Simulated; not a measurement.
Relaxed YN (rock salt):

```
YN
1.0
    0.00000     4.90605     4.90605
    2.45302     0.00000     2.45302
    2.45302     2.45302     0.00000
N Y
2 2
Cartesian
  0.00000   0.00000   0.00000
  0.00000   2.45302   2.45302
  2.45302   2.45302   2.45302
  2.45302   4.90605   4.90605
```

The numbers are results of PBE (plane waves to 420 eV, PAW, scalar-relativistic), not measurements. k mesh 9×9×9 (Γ-centred), Fermi-Dirac smearing 0.05 eV. The PAW data are the program's earlier set. YN is run without spin polarisation. YN was relaxed with its symmetry unable to fall.

One atom of the cell was then moved (with its periodic images), all else fixed, and the forces (eV/Å) came out as:

```csv
atom,Fx,Fy,Fz
N1,-0.503,-0.995,-0.995
N2,0.180,0.654,0.654
Y3,-0.060,0.410,0.410
Y4,0.383,-0.068,-0.068
```

Task: Which atom was moved, and by which vector (Å)?

Result: N1, by (0.17, 0.17, 0.17), 0.29 Å in all.

(A displaced cell: forces are minus the slopes of the energy, force constants its curvatures, and phonons follow from these.)
